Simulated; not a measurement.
LiAlCd$_{2}$F$_{6}$ in the program, settings compared

input.yaml:

```yaml
crystal:
  lattice:
    - [0.0, 3.731568, 3.731568]
    - [3.731568, 0.0, 3.731568]
    - [3.731568, 3.731568, 0.0]
  atoms:
    - { symbol: Cd, position: [0.25, 0.25, 0.25] }
    - { symbol: Cd, position: [0.75, 0.75, 0.75] }
    - { symbol: Li, position: [0.5, 0.5, 0.5] }
    - { symbol: Al, position: [0.0, 0.0, 0.0] }
    - { symbol: F, position: [0.7689, 0.2311, 0.2311] }
    - { symbol: F, position: [0.2311, 0.7689, 0.2311] }
    - { symbol: F, position: [0.2311, 0.7689, 0.7689] }
    - { symbol: F, position: [0.7689, 0.2311, 0.7689] }
    - { symbol: F, position: [0.2311, 0.2311, 0.7689] }
    - { symbol: F, position: [0.7689, 0.7689, 0.2311] }
  symmetry: { tolerance: 0.0003 }
kpoints:
  mp_grid: { grid: [4, 4, 4], shift: [0, 0, 0] }
magnetization:
  spin_polarized: false
scf:
  occupations: { method: fermi_dirac, width: 0.0141 }
hamiltonian:
  pseudopotentials: { kind: paw }
  xc: r2scan
basis:
  ecutwfc: 500
output:
  forces: true
  stress: true
  eigenvalues: true
```

Launch command:

```bash
dft run input.yaml --threads 1 --pin off --max-ram 2560MiB --backend cpu --events-out ev --progress --plain --runs-dir out
```

Origin of the cell: a known structure type with other elements, at an estimated volume, so it need not be a known compound.

Output of this run (shortened):

```
SCF iter   1: F=—  HF=-22148.487690 eV  Δρ=1.46e-2  dr2=2.07e-1  dr2_τ=3.61e-1
SCF iter   2: F=—  HF=-22148.671953 eV  Δρ=6.13e-3  dr2=3.14e-2  dr2_τ=3.97e-3  defer=29
SCF iter   3: F=—  HF=-22148.666999 eV  Δρ=2.52e-3  dr2=5.77e-3  dr2_τ=5.46e-4  defer=5
SCF iter   4: F=—  HF=-22148.665730 eV  Δρ=3.47e-4  dr2=1.43e-4  dr2_τ=1.20e-5  defer=5
SCF iter   5: F=—  HF=-22148.665737 eV  Δρ=8.40e-5  dr2=4.51e-6  dr2_τ=6.39e-7  defer=5
SCF iter   6: F=—  HF=-22148.665716 eV  Δρ=2.52e-5  dr2=4.65e-7  dr2_τ=5.21e-8  defer=5
SCF iter   7: F=-22148.665716 eV  HF=-22148.665716 eV  Δρ=6.17e-6  dr2=2.84e-8  dr2_τ=3.89e-9
SCF 1 converged in 7 iterations: F = -22148.665716 eV  dr2 = 2.84e-8
SCF converged after 7 iterations
Free energy (F): -22148.665716 eV
Harris-Foulkes:  -22148.665716 eV  (|F-HF|=1.17e-8)
Internal energy: -22148.663250 eV  (E = F + TS)
E sigma→0 (E₀):  -22148.664483 eV
Entropy (-TS):   -0.002466 eV (-0.247 meV/atom)
Fermi energy:    12.038450 eV
--- Per-component energies (eV) ---
  E_band       = -1104.309918
  E_kinetic    = 2336.944611
  E_local      = -9114.737833  (includes V_loc(G=0)·N_el)
  E_nonlocal   = 484.356287
  E_hartree    = 3957.644220
  E_xc         = -867.486969
  E_vxc        = -1245.062235  (∫ρ·V_xc dr)
  E_paw        = -9931.993001  (= ΣΔE_a)
  E_vpaw       = -1568.516121  (= ΣTr[D̂ρ^β])
  E_aug_tail   = 0.006204  (compensation charges beyond the density's cutoff)
  E_vtau       = 87.423233  (kinetic-family band-sum trace: ∫τ·v_τ [+ j·A + Jᵃ·Aᵃ] dr)
  E_ewald      = -9012.018770
  E_core_change = -1.377999  (= ΣΔE_core)
  E_smearing   = -0.002466  (= −TS)
  Σ components = -22148.665716   (vs F -22148.665716, Δ=0.00e0)
--- Forces (eV/Å), atoms counted from 1 ---
  atom   1  Cd     0.000000    -0.000000    -0.000000
[… 4 lines left out …]
  atom   6  F      0.000000     1.856539     0.000000
  atom   7  F     -1.856539     0.000000     0.000000
  atom   8  F     -0.000000    -1.856539    -0.000000
  atom   9  F     -0.000000    -0.000000     1.856539
  atom  10  F     -0.000000     0.000000    -1.856539
  max |Σ_I F_I| component: 1.68e-17 eV/Å
--- Stress (GPa, compression-positive) ---
       21.153034       0.000000      -0.000000
        0.000000      21.153034      -0.000000
       -0.000000      -0.000000      21.153034
  P = ⅓ Tr σ = 21.1530 GPa (211.530 kbar)
```

The same input was run again with these changes:

1. `scf.occupations.method` fermi_dirac → cold; `scf.occupations.width` 0.0141 → 0.15
2. `basis.ecutwfc` 500 → "800 eV"
3. `scf.occupations.method` fermi_dirac → gaussian; `scf.occupations.width` 0.0141 → 0.15; `kpoints.mp_grid.grid` [4, 4, 4] → [5, 5, 5]
4. `crystal.atoms[0].symbol` Cd → Xx; `scf.max_iter` default → 50

```json
{"run": "base", "end": "converged", "SCF iterations": "7", "P (GPa)": "21.15", "max force component (eV/Å)": "1.857", "gap on mesh (eV)": "none", "moment (μB)": "–", "ΔE(σ→0) (meV/atom)": "0"}
{"run": "1", "end": "converged", "SCF iterations": "7", "P (GPa)": "21.18", "max force component (eV/Å)": "1.856", "gap on mesh (eV)": "none", "moment (μB)": "–", "ΔE(σ→0) (meV/atom)": "-0.35"}
{"run": "2", "end": "converged", "SCF iterations": "7", "P (GPa)": "21.10", "max force component (eV/Å)": "1.853", "gap on mesh (eV)": "none", "moment (μB)": "–", "ΔE(σ→0) (meV/atom)": "-4.89"}
{"run": "3", "end": "converged", "SCF iterations": "9", "P (GPa)": "21.19", "max force component (eV/Å)": "1.842", "gap on mesh (eV)": "none", "moment (μB)": "–", "ΔE(σ→0) (meV/atom)": "5.04"}
{"run": "4", "end": "input refused", "SCF iterations": "0", "P (GPa)": "–", "max force component (eV/Å)": "–", "gap on mesh (eV)": "–", "moment (μB)": "–", "ΔE(σ→0) (meV/atom)": "–"}
```

Energies are compared only where functional, datasets, charge and starting cell are the same.


Time of the base run: 5 s on 1 thread of Intel(R) Xeon(R) 6975P-C (Granite Rapids), with other jobs on the host, peak memory 0.81 GiB, from the program's own first density.
